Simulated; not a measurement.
**CmAs (rocksalt structure)**

Level of theory: DFT, r²SCAN, scalar-relativistic, collinear spin; plane waves to 500 eV with PAW datasets, 10×10×10 k-mesh, Gaussian smearing of 0.05 eV. The datasets are the program's generated set soft_2.

```yaml
crystal:
  lattice:
    - [0.00000, 2.97059, 2.97059]
    - [2.97059, 0.00000, 2.97059]
    - [2.97059, 2.97059, 0.00000]
  atoms:
    - { symbol: Cm, position: [0.50000, 0.50000, 0.50000] }
    - { symbol: As, position: [0.00000, 0.00000, 0.00000] }
```

The start was a prototype's sites filled with these elements; the Crystallography Open Database holds the compound in this structure.

The geometry is fixed. Moments are started on Cm in several ways. q is the propagation vector of an order in a doubled cell, in units of this cell's reciprocal vectors; doubled cells take an equivalent mesh or are counted from a ferromagnetic run in the same cell, unless said otherwise. Energies count from the first row, the state in which the cell was relaxed.

The starts:
- ferromagnetic
- no spin polarisation
- antiparallel, q = (0, 0, 1/2)
- antiparallel, q = (0, 1/2, 1/2)

Problem. Which start ends lowest?

Solution. Lowest: ferromagnetic.

| start | largest typed moment (μB) | ΔE (meV/atom) | gap on the mesh (eV) | P (GPa) | final spin moments (μB) |
| --- | --- | --- | --- | --- | --- |
| ferromagnetic | 7.49 | 0.0 | metal | -0.1 | Cm 6.81; As -0.11 |
| no spin polarisation | 0.00 | 2908.8 | metal | -2.9 | none |
| antiparallel, q = (0, 0, 1/2) | 7.00 | 8.1 | metal | 0.2 | Cm 6.80, -6.80 |
| antiparallel, q = (0, 1/2, 1/2) | 7.00 | 7.3 | metal | 0.0 | Cm 6.78, -6.78; As 0.05, -0.05 |

The program noted a lower state or an instability beside: antiparallel, q = (0, 0, 1/2); antiparallel, q = (0, 1/2, 1/2). The lower rows of the table may be what it saw.

The row without spin polarisation prices the pairing of the open shell's electrons, not a magnetic ordering energy.

Only orders that fit these small cells were tried, so the real crystal's order may be another.

Hund's first rule gives Cm³⁺ with 7 f electrons 7 unpaired spins, a spin moment of 7 μB; the run has 6.81 μB on Cm (atomic spheres) and 7.11 f electrons on orthogonalised orbitals. The moment is close to the ion's, so in this run the shell is localised and nearly fully polarised.

Without a U the 5f levels of Cm lie too near the Fermi level, so their share of the states there, and what hangs on it, is overstated. No spin–orbit coupling, a notable omission for heavy elements. The run wasn't fully tested for a lower electronic state. Site moments are of spin, integrated over atomic spheres.

Run times: 6 of the runs behind this (inputs of 2 to 4 atoms) took 17 to 58 s of wall time each (median 40 s), on 2 threads (processor not recorded). Launch command: `dft run input.yaml --threads 2 --pin off --max-ram 2662MiB --backend cpu --events-out ev --progress --plain --runs-dir out`. The program was a development build.
